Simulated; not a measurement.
In the unnamed program at the PBEsol level (PAW), Sc4N3O in the cubic phase (Pm-3m; Sc on 3c, Sc on 1a, O on 1b, N on 3d) relaxes to a = 4.447 Å. Sc on 3c has 6 nearest neighbours from 2.22 Å (octahedral); Sc on 1a has 6 nearest neighbours from 2.22 Å (octahedral); O has 6 nearest neighbours from 2.22 Å (octahedral); N has 6 nearest neighbours from 2.22 Å (octahedral). Its formation energy from the elements is -2.39 eV/atom, with no fitted shifts.

Electronic character: metallic (no gap).

The bulk modulus is 211 GPa. The relaxed-ion elastic constants in GPa are C11 = 437, C12 = 98.2, C44 = 158. The elastic constants imply a Debye temperature near 889 K. The highest mode at Γ lies at 523 cm⁻¹.

The start of the workflow was typed in or built on a structure type; neither database checked (COD, Materials Project) lists it. Its standing as an ambient phase is unchecked. The cell was relaxed with PBEsol under the symmetry of its start; its stability against distortions is not shown here. The run is not spin-polarised. With an odd number of electrons in the cell and no spin polarisation, the count alone makes it a metal. As this level gives no gap, shear constants depend on the k-mesh and smearing (Fermi–Dirac, 0.1 eV here). As this level gives no gap, phonon frequencies hold no LO–TO term and depend on the k-mesh and smearing (Fermi–Dirac, 0.1 eV here). The references are the lowest solids computed at this level, not always the standard phases (solids in place of the gases).

Potentials: the earlier of the program's two PAW sets. The files were generated under PBE; for other functionals the program regenerates the frozen cores, and for LDA and PBEsol the local potential too.
